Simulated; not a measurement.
Sb₂Se₅: a first pass over candidate cells

Theory: DFT PBE, scalar-relativistic, plane waves, PAW. The screen uses 420 eV, coarse Γ-centred meshes (up to 0.6 Å⁻¹ on the start cell), Gaussian smearing of 0.15 eV, tolerances of 0.08 eV/Å and 0.8 GPa and 16 steps at most, with the symmetry of each start kept. No spin polarisation. Energies are free energies per atom, good to about 0.1 eV/atom between metallic cells, end volumes are rough, and groups of ends are read at 0.1 Å.

The candidates are structure types from databases with the species swapped, cells proposed by chemical analogy and random cells on Wyckoff sites, with guessed sizes.

| # | made from | sites | V start (Å³/atom) |
| --- | --- | --- | --- |
| 1 | proposed by analogy (C2/m) | Sb 4i; Se 2a, 4i, 4i | 27.4 |
| 2 | random sites (I4/mmm) | Sb 4d; Se 8g, 2b | 28.2 |
| 3 | B5W2 cell (R-3m) | Sb 6c; Se 6c, 6c, 3b | 23.3 |
| 4 | random sites (P4mm) | Sb 1b, 1b; Se 2c, 1b, 2c | 33.7 |
| 5 | random sites (P6mm) | Sb 2b; Se 1a, 1a, 2b, 1a | 29.9 |
| 6 | random sites (P-6m2) | Sb 1a, 1c; Se 2g, 3k | 31.4 |
| 7 | random sites (P4/mmm) | Sb 2h; Se 4o, 1b | 31.3 |
| 8 | Ta2O5 cell (P2/m) | Sb 2m; Se 2n, 2m, 1c | 35.4 |
| 9 | Ga2Te5 cell (I4/m) | Sb 4d; Se 8h, 2a | 31.4 |
| 10 | Al2Te5 cell (C2/m) | Sb 4i; Se 4i, 2c, 4i | 33.9 |
| 11 | random sites (P3m1) | Sb 1a, 1c; Se 1b, 1b, 3d | 28.5 |
| 12 | random sites (P6/mmm) | Sb 2e; Se 1a, 4h | 28.9 |
| 13 | random sites (R-3m) | Sb 3a, 3b; Se 9e, 6c | 29.5 |
| 14 | Cu5Ge2 cell (R3m) | Sb 3a, 3a; Se 3a, 3a, 3a, 3a, 3a | 27.1 |
| 15 | proposed by analogy (P-3m1) | Sb 2d; Se 2c, 2d, 1a | 27.4 |
| 16 | random sites (P6/mmm) | Sb 2d; Se 3g, 2e | 29.8 |
| 17 | Ta2O5 cell (Pmmm) | Sb 1d, 1a; Se 2q, 1h, 1b, 1e | 32.5 |
| 18 | proposed by analogy (Pmmn) | Sb 4e; Se 4e, 2a, 4e | 27.3 |
| 19 | random sites (Amm2) | Sb 2b, 2b; Se 4e, 4e, 2a | 27.5 |
| 20 | random sites (P-62m) | Sb 2e; Se 3f, 2d | 28.1 |
| 21 | V2O5 cell (C2/m) | Sb 4i; Se 2a, 4i, 4i | 34.3 |
| 22 | Cu5Ge2 cell (R-3m) | Sb 6c; Se 6c, 6c, 3a | 27.7 |
| 23 | random sites (P2/m) | Sb 1d, 1b; Se 1f, 2i, 2l | 27.4 |
| 24 | random sites (P3m1) | Sb 1a, 1c; Se 1a, 1a, 3d | 31.1 |
| 25 | proposed by analogy (C2/c) | Sb 8f; Se 8f, 8f, 4e | 27.4 |
| 26 | random sites (Cmmm) | Sb 4h; Se 8m, 2a | 27.6 |
| 27 | random sites (Pmmm) | Sb 2s; Se 4v, 1d | 32.6 |
| 28 | random sites (R3m) | Sb 3a, 3a; Se 9b, 3a, 3a | 32.5 |
| 29 | random sites (P6/mmm) | Sb 1b, 1a; Se 3f, 2e | 31.3 |
| 30 | random sites (F-43m) | Sb 4b, 4c; Se 4d, 16e | 32.6 |
| 31 | random sites (Cmmm) | Sb 4g; Se 8n, 2c | 33.2 |

Question: Rank the ends, and say which starts fall together.

Answer: The lowest end has space group C2/m (No. 12) and 37.4 Å³/atom; only candidate 10 reaches it. The lowest start before relaxing, candidate 15, ends close behind. 3 other ends lie within 0.1 eV/atom of it, so the top isn't resolved yet.

```csv
#,E start (eV/atom),E end (eV/atom),end group,V end (Å³/atom),finished,same end as
10,0.42,0.00,C2/m,37.4,yes,-
15,0.11,0.04,P-3m1,30.6,yes,-
3,0.95,0.06,R-3m,25.3,yes,-
21,0.36,0.07,C2/m,27.1,yes,-
22,0.44,0.10,R-3m,25.2,stopped early,-
25,0.72,0.12,C2/c,29.6,stopped early,-
8,0.58,0.14,P2/m,37.4,yes,-
9,0.40,0.16,I4/m,28.9,yes,-
5,0.87,0.17,P6mm,27.8,stopped early,-
18,1.57,0.18,Pmmn,32.8,stopped early,-
31,0.68,0.18,Cmmm,27.8,yes,-
1,0.81,0.18,C2/m,35.5,yes,-
26,0.42,0.30,Cmmm,30.1,yes,-
14,0.56,0.31,R3m,25.3,stopped early,-
27,9.90,0.33,Pmmm,42.1,stopped early,-
19,8.80,0.36,Amm2,35.3,stopped early,-
23,1.48,0.37,P2/m,29.7,yes,-
13,0.71,0.38,R-3m,28.0,yes,-
2,5.89,0.40,I4/mmm,25.7,stopped early,-
20,0.62,0.43,P-62m,24.9,yes,-
28,2.12,0.45,R3m,35.0,stopped early,-
12,0.64,0.46,P6/mmm,26.5,yes,-
16,3.99,0.49,P6/mmm,48.1,yes,-
4,3.44,0.49,P4mm,39.5,yes,-
17,0.58,0.54,Pmmm,32.1,yes,-
11,2.00,0.59,P3m1,33.3,stopped early,-
29,3.52,0.60,P6/mmm,44.6,yes,-
24,2.07,0.63,P3m1,37.9,yes,-
6,1.18,0.68,P-6m2,33.2,yes,-
7,9.09,0.71,P4/mmm,44.0,yes,-
30,4.07,0.99,F-43m,55.6,yes,-
```

Energies count from the lowest end; groups are read at 0.1 Å. Cells stopped early, at the step cap or the time limit, are upper bounds. Ends are matched loosely, so a merged end can be a slightly distorted copy, and ends listed apart can be strained forms of one structure.

Weakly bound directions are ill-defined at this level, which has no dispersion term (C2/m at 37.4 Å³/atom, P-3m1, R-3m), and this can change margins and order among such cells. These runs have no spin–orbit coupling, which can matter for Sb. The runs shown took about 27 CPU minutes on Intel(R) Xeon(R) 6975P-C (Granite Rapids), a shared host. Some candidate types were left out of the draw beforehand, so a known form may be missing.
